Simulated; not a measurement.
An elastic tensor (GPa, Voigt order, standard axes) from DFT-PBEsol with PAW potentials:

```
  215   76.2   60.7  -10.9    0.0    0.0
 76.2    215   60.7   10.9    0.0    0.0
 60.7   60.7    178    0.0    0.0    0.0
-10.9   10.9    0.0   51.1    0.0    0.0
  0.0    0.0    0.0    0.0   51.1  -10.9
  0.0    0.0    0.0    0.0  -10.9   69.4
```

Q: Which of these materials gives this?
A. C, R-3m (C on 6c, C on 6c, C on 6c)
B. B6As, R-3m (B on 18h, B on 18h, As on 6c)
C. InGaN2, P3m1 (In on 1a, Ga on 1c, N on 1c, N on 1a)
D. In2Co3S2, R-3m (In on 3b, In on 3a, Co on 9d, S on 6c)

A: D, In2Co3S2, R-3m (In on 3b, In on 3a, Co on 9d, S on 6c)

The workflow started from a Materials Project entry (that database holds measured and hypothetical structures alike); the Crystallography Open Database files this formula in space group No. 166, but the cells were not matched. Whether it is the stable phase at ambient conditions was not checked. Symmetry was held in the PBEsol relaxation; its stability against distortions is not shown here. The workflow began spin-polarised and lost its moments. As this level gives no gap, shear constants depend on the k-mesh and smearing (Fermi–Dirac, 0.1 eV here). On the denser mesh and wider smearing of the elastic run this cell carries a stress of 0.3 GPa.

Potentials: the later of the program's two PAW sets.
